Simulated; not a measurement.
K4Si23 in space group I-43m (No. 217; Pearson symbol cI54) at seven volumes, PBE (plane waves, PAW), atoms relaxed at each in a fixed cubic cell. One row is withheld.

| V (Å³/atom) | P (GPa) |
|---|---|
| 18.376 | 8.45 |
| 18.981 | 5.14 |
| 19.587 | 2.35 |
| 20.193 | 0.00 |
| 20.799 | -1.97 |
| 21.405 | -3.60 |
| 22.010 | ? |

Fit the shown pressures and predict the withheld one.

P = (3/2)B₀(x^(7/2) − x^(5/2))[1 + (3/4)(B′ − 4)(x − 1)] with x = (V₀/V)^(2/3). Least squares on the six rows gives V₀ = 20.194 Å³/atom, B₀ = 71.3 GPa, B′ = 4.83. At V = 22.010, x = 0.9442 and P = -4.99 GPa. The run itself gave -4.93 GPa.

The start of the workflow was typed in or built on a structure type; neither database checked (COD, Materials Project) lists it. COD files the formula under space group No. 223, so this cell is another polymorph or a model. Whether it is the stable phase at ambient conditions was not checked. Symmetry was held in the PBE relaxation; whether a distortion lowers the energy is not shown.

Potentials: the later of the program's two PAW sets.
